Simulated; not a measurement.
CoPtO2 (R-3m), relaxed with PBE (plane waves, PAW): a = b = 2.8538 Å, c = 17.9024 Å, α = β = 90.00°, γ = 120.00°.

```
Quantity        Result
--------------  ------
ΔH_f (eV/atom)   -0.82
```

### Question
The same phase is relaxed and computed with r²SCAN in the same code. What are the cell and these values now?

### Answer
a = 2.821 Å, b = 2.821 Å, c = 17.800 Å, α = 90.00°, β = 90.00°, γ = 120.00°.

ΔH_f (eV/atom): -1.05

All cells were relaxed under the symmetry of their starts (and spin orders); stability against distortions was not tested throughout. Rows with no word on spin ran without spin polarisation. No Hubbard U is applied. Spin–orbit coupling is left out wherever it is not named.

Potentials: the earlier of the program's two PAW sets.

The program is a plane-wave DFT code.

Formation energies count from the lowest solids of the elements computed at the same level, not from gases.
